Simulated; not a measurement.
A starting guess for TiC:

```xyz
2
Lattice="0.0000 2.1862 2.1862 2.1862 0.0000 2.1862 2.1862 2.1862 0.0000" Properties=species:S:1:pos:R:3 pbc="T T T"
C      0.0000     0.0000     0.0000
Ti     2.1862     2.1862     2.1862
```

What pressure does the unnamed program at the r²SCAN level (PAW) find here?

-7.6 GPa.

Cell and atoms are relaxed under the start's symmetry. What changes?

The volume shrinks by 3.0 % and the energy changes by -8 meV/atom; space group Fm-3m. Structure at the end of this first relaxation, on a coarse k-mesh:
```xyz
2
Lattice="0.0000 2.1639 2.1639 2.1639 0.0000 2.1639 2.1639 2.1639 0.0000" Properties=species:S:1:pos:R:3 pbc="T T T"
C      0.0000     0.0000     0.0000
Ti     2.1639     2.1639     2.1639
```

The r²SCAN relaxation kept the symmetry of its start. The run is not spin-polarised.

Potentials: the later of the program's two PAW sets.
